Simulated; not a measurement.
AuI:
```
CELL_PARAMETERS angstrom
      2.92785    -3.13042     0.00000
      2.92785     3.13042     0.00000
      0.00000     0.00000    35.00000
ATOMIC_POSITIONS crystal
  Au 0.00000 0.50000 0.50000
  Au 0.50000 0.00000 0.50000
  I  0.75000 0.25000 0.56240
  I  0.25000 0.75000 0.43760
```
The layer is periodic in x and y and isolated along z.

Relaxed with r²SCAN+D4. r²SCAN+D4 in a plane-wave PAW code gives a gap of 2.11 eV.

Task: What gap does HSE06 give on the same cell (PAW)?

Result: 2.75 eV, 0.64 eV more. The hybrid was solved on a coarser mesh and at special points; its gap is the smallest among all of these.

```csv
k,v1 r²SCAN+D4,c1 r²SCAN+D4,v1 HSE06,c1 HSE06
Γ,0.00,2.55,…,…
X,-0.52,2.30,…,…
Y,-0.52,2.41,-0.61,2.86
```

Task: Top valence (v1) and lowest conduction level (c1) in eV from each method's valence maximum (which need not be a listed point): supply the withheld HSE06 values.

Result: 
- X, v1 HSE06: -0.61
- X, c1 HSE06: 2.82
- Γ, v1 HSE06: 0.00
- Γ, c1 HSE06: 3.11

Cost on shared cores: the r²SCAN+D4 run (SCF on a 8×8×1 mesh, then bands and DOS) about 9 core-minutes (a rough figure), the HSE06 run (SCF on 6×6×1, then a few points) very roughly 70 core-minutes; the tasks are unlike.

Space group Cmme. The layer was cut from a bulk entry of the Materials Project (measured or hypothetical); whether that bulk phase is the ambient one, and whether the layer has been isolated, was not checked. Symmetry was held in the r²SCAN+D4 relaxation; whether a distortion lowers the energy is not shown. Spin–orbit coupling is left out wherever it is not named.

Potentials: the later of the program's two PAW sets.
